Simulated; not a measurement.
The relaxed structure here is a generated cell of Al2Cu: the first start was made by placing the elements on the sites of a structure type, and the end was not matched to a known phase here, so it may be hypothetical. Known forms of Al2Cu include space group No. 140.

The end point of a relaxation of Al2Cu. Computed with r2SCAN (plane waves to 500 eV, PAW, scalar-relativistic).

```
CELL_PARAMETERS angstrom
      0.00000     3.61417     3.61417
      3.61417     0.00000     3.61417
      3.61417     3.61417     0.00000
ATOMIC_POSITIONS crystal
  Al 0.62500 0.62500 0.62500
  Al 0.12500 0.62500 0.62500
  Al 0.62500 0.12500 0.62500
  Al 0.62500 0.62500 0.12500
  Cu 0.25000 0.25000 0.25000
  Cu 0.00000 0.00000 0.00000
```

Question: Find the space group and the Wyckoff positions (tolerance 0.01 Å).

Answer: Space group Fd-3m, origin choice 1 (No. 227); a = 7.2283 Å, b = 7.2283 Å, c = 7.2283 Å, α = 90.00°, β = 90.00°, γ = 90.00°

```csv
atom,site,symmetry,x,y,z
Al,16c,.-3m,0.1250,0.1250,0.1250
Cu,8b,-43m,0.5000,0.5000,0.5000
```

The origin here is shifted by (1/2, 1/2, 1/2) from the cell above; without the shift the same structure reads Al on 16d and Cu on 8a, which is equally right.

This is the cubic Laves (MgCu2 type).

Question: Give the shortest distances between elements (the closest pairs, up to four, under 3.6 Å).

Answer: Al–Al 2.56 Å; Al–Cu 3.00 Å; Cu–Cu 3.13 Å.

* **Volume per atom**: 15.74 Å³
* **Band gap**: no gap (metallic)
* **Density of states at the Fermi level**: about 0.42 states/eV/atom (0.05 eV Fermi–Dirac broadening, 11×11×11 k-mesh)

No spin polarisation in the result.

The run could not lose the symmetry of its start, so the end can be a saddle point.

All atoms sit on sites fixed by symmetry, so only the cell could relax.
